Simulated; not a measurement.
Sb2Te3 (R-3m), relaxed with PBE (plane waves, PAW): a = b = 4.3373 Å, c = 31.4007 Å, α = β = 90.00°, γ = 120.00°.

```
Property        Result
--------------  ------
gap (eV)          0.19
ΔH_f (eV/atom)   -0.13
```

The same phase is relaxed and computed with r²SCAN in the same code. What are the cell and these values now?

a = b = 4.306 Å, c = 31.836 Å, α = β = 90.00°, γ = 120.00°.

- gap (eV): 0.47
- ΔH_f (eV/atom): -0.13

Weakly bound layers, chains or molecules computed without a dispersion correction, so cells and soft constants are ill determined: Sb2Te3, R-3m (Sb on 6c, Te on 6c, Te on 3a) with PBE; Sb2Te3, R-3m (Sb on 6c, Te on 6c, Te on 3a) with r²SCAN. All cells were relaxed under the symmetry of their starts (and spin orders); stability against distortions was not tested throughout. Spin–orbit coupling is left out wherever it is not named.

Potentials: the later of the program's two PAW sets.

The program is a plane-wave DFT code.

Formation energies count from the lowest solids of the elements computed at the same level, not from gases.
